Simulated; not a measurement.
Here is the system:

HfO$_{2}$:
```yaml
crystal:
  lattice:
    - [3.53706, 0.00000, 0.00000]
    - [0.00000, 3.53706, 0.00000]
    - [0.00000, 0.00000, 5.10232]
  atoms:
    - { symbol: Hf, position: [0.00000, 0.00000, 0.00000] }
    - { symbol: Hf, position: [0.50000, 0.50000, 0.50000] }
    - { symbol: O, position: [0.00000, 0.50000, 0.20369] }
    - { symbol: O, position: [0.00000, 0.50000, 0.70369] }
    - { symbol: O, position: [0.50000, 0.00000, 0.29631] }
    - { symbol: O, position: [0.50000, 0.00000, 0.79631] }
```

This is the LDA-relaxed structure.

Problem. All from plane-wave PAW LDA, unless another level is named. Estimate the electronic dielectric constant ε∞ (DFPT).

Solution. 5.37 (xx = yy), 4.90 (zz).

Problem. What about the static dielectric constant ε0 (ions relaxed, cell fixed)?

Solution. 75.2 (xx = yy), 18.0 (zz).

Problem. Next, the Born charges (a third of the trace)?

Solution. Hf +5.35, O -2.67 e.

Space group P4_2/nmc. This is a known high-temperature phase of the composition, computed here at zero pressure and temperature. Symmetry was held in the LDA relaxation; phonons on a q-mesh show no instability. No spin polarisation was allowed. Spin–orbit coupling is left out wherever it is not named.

Potentials: the later of the program's two PAW sets.
